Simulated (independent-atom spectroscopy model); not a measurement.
Simulated ion backscattering from a thin film (Rutherford cross sections with L'Ecuyer screening, mean atomic weights, no energy loss or resonances); ideal resolution, and atoms about as light as the ion give no peak. Conditions: 2 MeV ⁴He ions, scattering angle 160°.

Task: Which composition gives this spectrum?

| energy (keV) | relative intensity |
| --- | --- |
| 742 | 8.0 |
| 1049 | 3.8 |
| 1577 | 100.0 |

In this model the signal per atom, relative to the largest, is 0.0636 for the peak at 742, 0.154 for the peak at 1049, 1.00 for the peak at 1577.

A. Mg₂ZnO₃
B. Mg₃ZnO₄
C. Mg₂Zn₂O₇
D. MgZn₄O₅

Result: D. Assignments: 742 O, 1049 Mg, 1577 Zn. Intensity over signal per atom gives O 8.0/0.0636 ≈ 120, Mg 3.8/0.154 ≈ 25, Zn 100.0/1.00 ≈ 100, in the ratio 5 : 1 : 4.
